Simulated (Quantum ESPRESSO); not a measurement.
Band energies of BP

```
BP
1.0
    3.18832     0.00000     0.00000
   -1.59416     2.76117     0.00000
    0.00000     0.00000     5.29007
B P
2 2
Direct
  0.66667   0.33333   0.50041
  0.33333   0.66667   0.00041
  0.66667   0.33333   0.87459
  0.33333   0.66667   0.37459
```

norm-conserving PBE (Quantum ESPRESSO, 76 Ry, scalar-relativistic); path ΓMKΓALHA,LM,KH; energies in eV from the valence-band maximum.

```csv
k (1/Å),point,band 4,band 5,band 6,band 7,band 8,band 9,band 10,band 11
0.00,Γ,-2.12,-2.12,-0.44,0.00,0.00,2.75,2.75,3.20
0.68,,-6.76,-4.51,-3.79,-2.44,-1.53,1.72,4.06,4.52
1.14,M,-7.27,-6.43,-4.36,-4.23,-2.07,1.19,3.76,4.48
1.36,,-7.20,-6.37,-5.14,-4.27,-2.84,2.42,2.67,5.24
1.79,K,-7.39,-7.39,-5.03,-5.03,-4.81,1.04,7.33,7.33
2.00,,-7.17,-6.55,-5.81,-4.41,-4.23,1.36,6.31,6.48
2.60,,-5.22,-3.87,-2.79,-1.48,-1.47,3.23,3.30,4.07
3.11,Γ,-2.12,-2.12,-0.44,0.00,0.00,2.75,2.75,3.20
3.23,,-2.08,-2.08,-0.82,-0.09,-0.09,2.83,2.83,3.24
3.70,A,-5.25,-1.29,-1.29,-1.29,-1.29,3.70,3.70,4.16
3.91,,-5.19,-2.09,-2.09,-1.56,-1.56,3.63,3.63,4.63
4.53,,-7.63,-3.69,-3.69,-3.19,-3.19,2.16,2.16,3.82
4.84,L,-9.05,-3.45,-3.45,-3.34,-3.34,2.18,2.18,2.71
5.17,,-8.86,-5.17,-5.17,-3.03,-3.03,2.86,2.86,4.43
5.50,H,-8.72,-6.48,-6.48,-2.86,-2.86,3.15,3.15,4.88
5.78,,-8.16,-5.76,-5.76,-3.09,-3.09,3.21,3.21,5.41
6.34,,-5.19,-3.70,-3.70,-2.69,-2.69,3.80,3.80,4.65
6.81,A,-5.25,-1.29,-1.29,-1.29,-1.29,3.70,3.70,4.16
6.81,L,-9.05,-3.45,-3.45,-3.34,-3.34,2.18,2.18,2.71
7.40,M,-7.27,-6.43,-4.36,-4.23,-2.07,1.19,3.76,4.48
7.40,K,-7.39,-7.39,-5.03,-5.03,-4.81,1.04,7.33,7.33
8.00,H,-8.72,-6.48,-6.48,-2.86,-2.86,3.15,3.15,4.88
```

The PBE gap is indirect, 1.04 eV, from Γ to K; the smallest direct gap is 2.75 eV.

Geometry of the Materials Project entry, not relaxed at this level.

This is not the ordinary phase of the substance; no match was found in the copy of COD used, and its stability was not checked.
